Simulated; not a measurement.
A generated cell, not matched to a known phase here, of KMgBr3: Pnma (No. 62), oP20, AFLOW prototype AB3C_oP20_62_c_cd_a (as in CaTiO3); a = 7.5217 Å, b = 10.4889 Å, c = 7.3164 Å, α = 90.00°, β = 90.00°, γ = 90.00°; K 4c (0.064, 0.750, 0.481); Mg 4a (0.000, 0.000, 0.000); Br 4c (0.008, 0.250, 0.077); Br 8d (0.203, 0.038, 0.702). The numbers are results of r2SCAN (plane waves to 500 eV, PAW, scalar-relativistic), not measurements. Element references, the lowest calculated here: K (C2/m, the ambient bcc form very slightly distorted), Mg (P6₃/mmc), Br (Cmce).

Total energies (eV/atom, σ → 0; comparable only within this code, potentials and settings):

```csv
phase,E (eV/atom)
KMgBr3 (Pnma),-2371.303
K (C2/m),-1542.479
Mg (P6₃/mmc),-1926.407
Br (Cmce),-2792.859
```

Task: What is the formation energy of this Pnma form of KMgBr3 from the elements?

Result: E_f = -2371.303 − [1 × (-1542.479) + 1 × (-1926.407) + 3 × (-2792.859)] / 5 = -1.81 eV/atom (-9.1 eV per formula unit).

A lower structure of this composition may exist.

Static energies, no anion corrections, no zero-point energy. Values are rounded to 0.01 eV/atom. Not shown to be the ambient phase of their composition (a lower form may be missing, and a cell relaxed within its start's symmetry can be a saddle point): KMgBr3 (Pnma). The compounds carry no spin polarisation.
